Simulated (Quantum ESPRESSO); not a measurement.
pw.x input (Quantum ESPRESSO 7.5; PBE, PseudoDojo stringent norm-conserving files, scalar-relativistic):

```
&CONTROL
  calculation = 'scf'
  pseudo_dir = './pseudo'
  outdir = './out'
  tprnfor = .true.
  tstress = .true.
/
&SYSTEM
  ibrav = 0
  nat = 3
  ntyp = 2
  ecutwfc = 104.0
  ecutrho = 416.0
  occupations = 'smearing'
  smearing = 'fd'
  degauss = 0.002
  nbnd = 25
/
&ELECTRONS
  conv_thr = 3e-10
/
ATOMIC_SPECIES
Na 22.9898 Na.upf
Se 78.9710 Se.upf
CELL_PARAMETERS angstrom
  0.000000000000   3.386531794000   3.386531794000
  3.386531794000   0.000000000000   3.386531794000
  3.386531794000   3.386531794000   0.000000000000
ATOMIC_POSITIONS crystal
Na   0.250000000000   0.250000000000   0.250000000000
Na   0.750000000000   0.750000000000   0.750000000000
Se   0.000000000000   0.000000000000   0.000000000000
K_POINTS automatic
8 8 8 0 0 0
```

End of the output:

```
     total energy              =    -859.61774952 Ry
     estimated scf accuracy    <       0.00000005 Ry
     total energy              =    -859.61774955 Ry
     estimated scf accuracy    <       0.00000002 Ry
     total energy              =    -859.61774955 Ry
     estimated scf accuracy    <          3.5E-10 Ry
[...]
     the Fermi energy is     4.3175 ev
!    total energy              =    -859.61774955 Ry
     estimated scf accuracy    <          1.7E-11 Ry
     smearing contrib. (-TS)   =      -0.00000000 Ry
     internal energy E=F+TS    =    -859.61774955 Ry
     The total energy is F=E-TS. E is the sum of the following terms:
     one-electron contribution =    -833.11500775 Ry
     hartree contribution      =     391.12881364 Ry
     xc contribution           =     -85.34313760 Ry
     ewald contribution        =    -332.28841784 Ry
     convergence has been achieved in   9 iterations
     Forces acting on atoms (cartesian axes, Ry/au):
     atom    1 type  1   force =     0.00000000   -0.00000000   -0.00000000
     atom    2 type  1   force =    -0.00000000    0.00000000    0.00000000
     atom    3 type  2   force =    -0.00000000    0.00000000   -0.00000000
     Total force =     0.000000     Total SCF correction =     0.000000
     Computing stress (Cartesian axis) and pressure
          total   stress  (Ry/bohr**3)                   (kbar)     P=       10.78
   0.00007325   0.00000000   0.00000000           10.78        0.00        0.00
   0.00000000   0.00007325   0.00000000            0.00       10.78        0.00
   0.00000000   0.00000000   0.00007325            0.00        0.00       10.78
```
In a gapped system the printed Fermi energy is only some level inside the gap.

Spin-orbit coupling is not included.

Geometry relaxed with PBEsol.
